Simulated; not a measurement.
# Is this K2LiBr2 stable against decomposition?

Computed with DFT PBE, scalar-relativistic, plane waves, PAW. Settings: cutoff 420 eV, Γ-centred meshes spaced at most about 0.3 Å⁻¹, and about 0.25 Å⁻¹ or finer for metals (2π included), Gaussian smearing. No spin polarisation.

Energies over the elements count from the elements' standard structures at the same level, with no fitted energy shifts. The references include crystalline Br.

All energies are static (0 K, no zero-point motion). A magnetic state wasn't ruled out in cells without spin, among them K2LiBr2 P6_3/mmc. The reference form of Br is held partly by dispersion forces, which this level lacks.

The competitors are the elements and 3 reference phases of this chemical system (from databases or known types: K3Li, KBr, LiBr), relaxed at the same level; other known phases may be missing.

The candidate was reached from: Li between sheets of the TbBr type, stage 1.

```yaml
crystal:
  lattice:
    - [4.23173, 0.00000, 0.00000]
    - [-2.11586, 3.66478, 0.00000]
    - [0.00000, 0.00000, 23.90749]
  atoms:
    - { symbol: K, position: [0.66667, 0.33333, 0.91493] }
    - { symbol: K, position: [0.33333, 0.66667, 0.08507] }
    - { symbol: K, position: [0.33333, 0.66667, 0.41493] }
    - { symbol: K, position: [0.66667, 0.33333, 0.58507] }
    - { symbol: Li, position: [0.33333, 0.66667, 0.25000] }
    - { symbol: Li, position: [0.66667, 0.33333, 0.75000] }
    - { symbol: Br, position: [0.00000, 0.00000, 0.82289] }
    - { symbol: Br, position: [0.00000, 0.00000, 0.17711] }
    - { symbol: Br, position: [0.00000, 0.00000, 0.32289] }
    - { symbol: Br, position: [0.00000, 0.00000, 0.67711] }
```

Problem. Where does it stand against these competitors?

Solution. Not stable. Its formation energy is -1.185 eV/atom. The lowest competing mixture at this composition is this:

```csv
phase,space group,source,share of atoms,ΔE_f (eV/atom)
Li,-,element,0.2000,-0.0036
KBr,Fm-3m (No. 225),COD,0.8000,-1.769
```

The lowest database cell of Li (-0.0036) lies slightly below the reference, hence the non-zero entry.

The mixture lies at -1.416 eV/atom, and the candidate lies 0.23 eV/atom above it. The candidate matches no cell in the subsets of the Crystallography Open Database and the Materials Project at hand. The margin is far too high for a likely synthesis.
